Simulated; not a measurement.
Mo$_{2}$CO$_{2}$:
```yaml
crystal:
  lattice:
    - [2.89442, 0.00000, 0.00000]
    - [-1.44721, 2.50664, 0.00000]
    - [0.00000, 0.00000, 36.00000]
  atoms:
    - { symbol: O, position: [0.33333, 0.66667, 0.42939] }
    - { symbol: Mo, position: [0.66667, 0.33333, 0.46181] }
    - { symbol: C, position: [0.00000, 0.00000, 0.50038] }
    - { symbol: Mo, position: [0.33333, 0.66667, 0.53729] }
    - { symbol: O, position: [0.00000, 0.00000, 0.57061] }
```
Free-standing layer in the xy plane with vacuum along z and no interaction between images.

Relaxed with r²SCAN+D4. Special points in fractions of this cell's reciprocal vectors: Γ (0.000, 0.000, 0.000); M (0.500, 0.000, 0.000); K (0.333, 0.333, 0.000).

### Question
List the band energies nearest the Fermi level at these points for DFT-r²SCAN+D4 with PAW potentials.

### Answer
In eV from the Fermi level; about four levels below and three above (degenerate sets whole), none deeper than 8.9 eV; points with the same levels are listed once.

```tsv
k	below	above
Γ	-2.32 -0.54 -0.54 -0.34	1.34 1.34 1.59
M	-2.72 -2.40 -1.86 -0.17	2.05 2.41 2.61
K	-4.22 -3.95 -3.64 -0.71	0.66 1.22 1.27
```

Space group P3m1 (M2XT2 MXene (mixed sites)-type). The layer was typed in or built on a layer type; whether it exists free-standing was not checked. Symmetry was held in the r²SCAN+D4 relaxation; its stability against distortions is not shown here. The run is not spin-polarised. No Hubbard U is applied. Spin–orbit coupling is left out wherever it is not named.

Potentials: the later of the program's two PAW sets.
